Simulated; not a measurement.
An input:

Input:
```yaml
crystal:
  lattice:
    - [2.9747270595, 0.0, 0.0]
    - [-1.4873635297, 2.5761892028, 0.0]
    - [0.0, 0.0, 40.0]
  periodic: [true, true, false]
  atoms:
    - { symbol: N, position: [0.3333333333, 0.6666666667, 0.4113758] }
    - { symbol: Si, position: [0.6666666667, 0.3333333333, 0.4225562] }
    - { symbol: N, position: [0.6666666667, 0.3333333333, 0.4660291] }
    - { symbol: Zr, position: [0.0, 0.0, 0.5] }
    - { symbol: N, position: [0.3333333333, 0.6666666667, 0.5339709] }
    - { symbol: Si, position: [0.3333333333, 0.6666666667, 0.5774438] }
    - { symbol: N, position: [0.6666666667, 0.3333333333, 0.5886242] }
kpoints:
  mp_grid: { grid: [12, 12, 1] }
basis: { xc_grid: 2 }
hamiltonian:
  xc: pbe
  pseudopotentials: { kind: paw }
scf:
  occupations: { method: gaussian, width: 0.05 }
relax:
  f_tol: 0.02
  max_steps: 150
  cell: {}
output:
  eigenvalues: true
```

Task: How many symmetry operations and irreducible k-points will the run report?

Result: 12 operations, 19 of 144 k-points.

Task: With a cutoff of 420 eV, how many plane waves at Γ?

Result: 5845.

It took very roughly 2.1 core-minutes on shared server cores.

Space group P-3m1 (MA2Z4 (octahedral core, outer Z over the far inner Z)-type). The layer was typed in or built on a layer type; whether it exists free-standing was not checked. The PBE relaxation kept the symmetry of its start; whether a distortion lowers the energy is not shown. The run is not spin-polarised.

Potentials: the later of the program's two PAW sets.

The program is a plane-wave DFT code.
